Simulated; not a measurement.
**Question.** SnSe (zinc blende, space group No. 216) is relaxed with DFT-PBEsol with PAW potentials. What lattice parameters of the conventional cell result?

**Answer.** a = 6.665 Å.

**Question.** Is it a metal or does it have a gap at this level?

**Answer.** No gap at this level.

Space group F-43m (zinc blende). The start of the workflow was typed in or built on a structure type; neither database checked (COD, Materials Project) lists it. It is not the phase usual at ambient conditions (space group No. 62). The PBEsol relaxation kept the symmetry of its start. At this level the phase is mechanically unstable. Spin–orbit coupling is left out wherever it is not named.

Potentials: the earlier of the program's two PAW sets. The files were generated under PBE; for other functionals the program regenerates the frozen cores, and for LDA and PBEsol the local potential too.
